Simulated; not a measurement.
Candidates compared on computed values. An acoustic mirror alternates quarter-wave layers of high and low impedance; the larger the ratio, the fewer layers.

The yardstick is bcc W. Each row is paired with the reference. Frequency 5 GHz, 4 pairs, polycrystalline averages.

Where the numbers come from: density: r²SCAN, relaxed cell; longitudinal speed: r²SCAN, elastic tensor, Hill average.

Runs started from generated or typed cells of the structure named: PbS; CdSe; bcc W; ZnS. Spin–orbit coupling is left out unless named.

Working rules: Z = ρ v_l; layer = v_l/4f; ratio = larger Z over smaller Z; isolation ≈ 20 × 4 × log₁₀(ratio), up to a constant set by the substrate.

| crystal | density (g/cm³) | v_l (km/s) | impedance (MRayl) | quarter wave (nm) | impedance ratio | isolation (dB) |
|---|---|---|---|---|---|---|
| PbS (rock salt) | 7.45 | 3.68 | 27.42 | 184 | 3.697 | 45 |
| Li2Se (anti-fluorite) | 2.88 | 5.04 | 14.52 | 252 | 6.982 | 68 |
| CdSe (wurtzite) | 5.50 | 3.60 | 19.80 | 180 | 5.120 | 57 |
| Na2S (anti-fluorite) | 1.88 | 5.51 | 10.36 | 276 | 5.382 | 58 |
| bcc W, reference | 19.20 | 5.28 | 101.38 | 264 | 1.000 | 0 |
| ZnS (zinc blende) | 4.14 | 5.53 | 22.89 | 277 | 4.429 | 52 |

Task: In one row the value of «impedance ratio» was worked out wrongly and carried along the row. Which row, and what follows once it is corrected?

Result: The row of Na2S shows 5.382. From its own inputs, impedance ratio: larger of 10.36/101.38 and its inverse = 9.786. Carried on: isolation: 20 × 4 × log₁₀(9.786) = 79 dB. The other rows agree with the rules.

With the correction: In order of impedance ratio, highest first: Na2S (9.786 ± 0.31), Li2Se (6.982 ± 0.22), CdSe (5.120 ± 0.16), ZnS (4.429 ± 0.14), PbS (3.697 ± 0.12). The ± follows from allowances picked for this note (density 1 %, longitudinal speed 3 %), carried to first order and added in quadrature, each row's own inputs moving alone; ≈ joins neighbours closer than their two ± added in quadrature.

Sputtered films are textured or amorphous and softer than these crystals; shear waves need a mirror of their own. Where several phases of a formula are at hand, those over 0.1 eV/atom above the lowest were not drawn (by r²SCAN where it compared them, else by the largest value; a layered or molecular lowest phase counts only with a dispersion term); other phases could lie lower still. Rows are a sample by related chemistry or structure, familiar materials first, kept where one row at least reaches a ratio of 2.5. Limits of the draw: impedance over 8 MRayl; for moduli and speeds, an anisotropy index under 2.5, no layered crystals; no unfamiliar magnets, and cubic perovskites only if shown or known to be stable. As a rule kept out of such tables: 4f compounds, open-shell compounds run without a Hubbard term, cells found unstable in the tests at hand, cells close to a higher symmetry, and runs set to a pressure or over 12 % in volume from the crystal's fullest run.
